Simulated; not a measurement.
# CoLi₂Nb₄O₁₂: computed property card

CoLi2Nb4O12:
```
CoLi2Nb4O12
1.0
   -5.16491     0.00000     0.00000
   -2.58295     2.10817     8.51814
   -2.57362     4.88474     0.00000
Co Li Nb O
1 2 4 12
Direct
  0.18165   0.60313   0.03876
  0.66994   0.11432   0.54249
  0.91835   0.36120   0.80497
  0.74938   0.76129   0.74631
  0.24708   0.24139   0.25978
  0.50709   0.50336   0.49857
  0.99552   0.99839   0.99983
  0.15432   0.68365   0.63615
  0.66184   0.19202   0.11451
  0.64014   0.57182   0.74860
  0.13884   0.07864   0.22626
  0.77849   0.94858   0.85034
  0.27534   0.45026   0.36335
  0.74517   0.88921   0.41169
  0.21799   0.39185   0.93035
  0.73819   0.63275   0.16871
  0.22005   0.14036   0.67016
  0.28381   0.81475   0.97583
  0.78624   0.31990   0.49762
```
The run is spin-polarised; directions of the spins, atom by atom: ↑ 0 0 0 0 0 0 0 0 0 0 0 0 0 0 0 0 0 0.

Space group P1 (No. 1); conventional cell a = 5.1649 Å, b = 5.5212 Å, c = 8.9592 Å, α = 105.88°, β = 90.06°, γ = 117.78°.

Method: plane-wave PAW r²SCAN. The cell and atoms are relaxed at this level. Other levels are named where they apply.

**Cell and energy**

| Item | Value |
|---|---|
| Volume per atom | 11.31 Å³ |
| Density | 4.92 g/cm³ |
| Formation energy from the elements (no fitted shifts) | -2.62 eV/atom |

**Electronic structure**

| Quantity | Value |
|---|---|
| Band gap | 1.47 eV (indirect) |
| Valence-band maximum | off the standard path, at k = (0.188, -0.042, 0.312) in fractions of the reciprocal vectors |
| Conduction-band minimum | off the standard path, at k = (0.146, 0.490, 0.062) in fractions of the reciprocal vectors |
| Smallest direct gap on the standard path | 1.49 eV |
| Electron effective mass | 2.3, 3.3, 8.3 mₑ (principal values) |
| Hole effective mass | 7.4, 8.6, 11 mₑ (principal values) |

**Magnetism**

| Quantity | Value |
|---|---|
| Magnetic order | ferromagnetic |
| Net moment | 0.16 μB per atom |

The start of the workflow was typed in or built on a structure type; neither database checked (COD, Materials Project) lists it. Whether it is the stable phase at ambient conditions was not checked. The cell was relaxed with r²SCAN; whether a distortion lowers the energy is not shown. Magnetic state: ferromagnetic, the only order run, not a proven ground state. Other orbital occupations within this spin state were not tried. No Hubbard U is applied. The references are the lowest solids computed at this level, not always the standard phases (solids in place of the gases). Spin–orbit coupling is left out wherever it is not named.

Potentials: the later of the program's two PAW sets.
